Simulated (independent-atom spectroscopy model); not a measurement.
# X-ray reflectivity of Rh / BN / Ag / HfO₂ / SrTiO₃

Calculated: specular X-ray reflectivity by Parratt recursion with Névot-Croce roughness and Henke factors; no beam divergence or background; θ is the grazing angle of incidence, not 2θ. Photon energy 8047.8 eV; layers from the top.

```csv
layer,density (g/cm³),thickness (nm),roughness of its top (nm)
Rh,10.91,3.23,0.91
BN,1.95,1.62,0.54
Ag,9.76,1.84,0.46
HfO₂,9.58,25.8,0.61
SrTiO₃,5.12,substrate,0.35
```

```tsv
θ (°)	log₁₀ R
0.08	-0.02
0.11	-0.02
0.14	-0.03
0.17	-0.03
0.2	-0.04
0.23	-0.05
0.26	-0.06
0.29	-0.08
0.32	-0.10
0.35	-0.14
0.38	-0.25
0.41	-0.78
0.44	-0.99
0.47	-1.72
0.5	-1.37
0.53	-1.53
0.56	-1.83
0.59	-1.46
0.62	-1.50
0.65	-1.77
0.68	-1.65
0.71	-1.51
0.74	-1.62
0.77	-1.82
0.8	-1.77
0.83	-1.68
0.86	-1.77
0.89	-1.97
0.92	-2.03
0.95	-1.95
0.98	-1.99
1.01	-2.18
1.04	-2.39
1.07	-2.37
1.1	-2.33
1.13	-2.44
1.16	-2.71
1.19	-2.91
1.22	-2.84
1.25	-2.79
1.28	-2.93
1.31	-3.23
1.34	-3.46
1.37	-3.31
1.4	-3.19
1.43	-3.25
1.46	-3.51
1.49	-3.76
1.52	-3.60
1.55	-3.42
```

The reflectivity stays below one half from 0.41° on. Away from its ends the grid shows 9 minima deeper than 0.02 in log₁₀ R, and log₁₀ R is -3.4 at 1.55°.
